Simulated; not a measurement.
RaMn3 (AuCu3-type structure)

Computed with an electronic-structure code (plane waves, PAW, 600 eV cutoff): PBE, scalar-relativistic, collinear spin, Γ-centred 8×8×8 mesh, 0.05 eV Gaussian smearing. The datasets are the program's generated set soft_2.

```
Ra Mn
1.0
     4.39630    0.00000    0.00000
     0.00000    4.39630    0.00000
     0.00000    0.00000    4.39630
Ra Mn
1 3
Direct
  0.00000 0.00000 0.00000
  0.00000 0.50000 0.50000
  0.50000 0.50000 0.00000
  0.50000 0.00000 0.50000
```

The start was a prototype's sites filled with these elements, not a measured cell.

Magnetic state: ferromagnetic, site spin moments Mn 3.52 μB.

The pressure at this geometry is -0.6 GPa.

Question: Which orbitals carry the states at the Fermi level, and how many states are there?

Answer: Within 0.1 eV of it: Mn 3d 87 % (shares among the projected shells; no valence p shell of Mn is among them). The density of states at the Fermi level is about 2.6 states/eV per cell, averaged over 0.3 eV.

Density of states (tetrahedra, averaged over 0.3 eV; states/eV per cell of 4 atoms; energy in eV from the Fermi level):

| E (eV) | DOS |
| --- | --- |
| -5.80 | 0.0 |
| -5.50 | 0.0 |
| -5.20 | 0.1 |
| -4.90 | 0.2 |
| -4.60 | 0.3 |
| -4.30 | 0.4 |
| -4.00 | 0.5 |
| -3.70 | 1.1 |
| -3.40 | 2.8 |
| -3.10 | 3.8 |
| -2.80 | 6.6 |
| -2.50 | 8.3 |
| -2.20 | 5.3 |
| -1.90 | 14.2 |
| -1.60 | 11.0 |
| -1.30 | 4.5 |
| -1.00 | 4.5 |
| -0.70 | 3.0 |
| -0.40 | 7.0 |
| -0.10 | 3.4 |
| 0.20 | 2.6 |
| 0.50 | 2.8 |
| 0.80 | 4.3 |
| 1.10 | 8.9 |
| 1.40 | 9.6 |
| 1.70 | 7.2 |
| 2.00 | 6.0 |
| 2.30 | 3.3 |
| 2.60 | 1.4 |
| 2.90 | 1.9 |
| 3.20 | 5.9 |
| 3.50 | 3.5 |
| 3.80 | 2.6 |
| 4.10 | 1.6 |

These numbers lack spin–orbit coupling. The run wasn't fully tested for a lower electronic state. Site moments are of spin, integrated over atomic spheres. The moments were started parallel, and the real magnetic order may be another.

Run time: the run behind this (4 atoms in its input, 3 SCF iterations) took 2.4 min (wall time) on 2 threads (processor not recorded). The program was a development build.
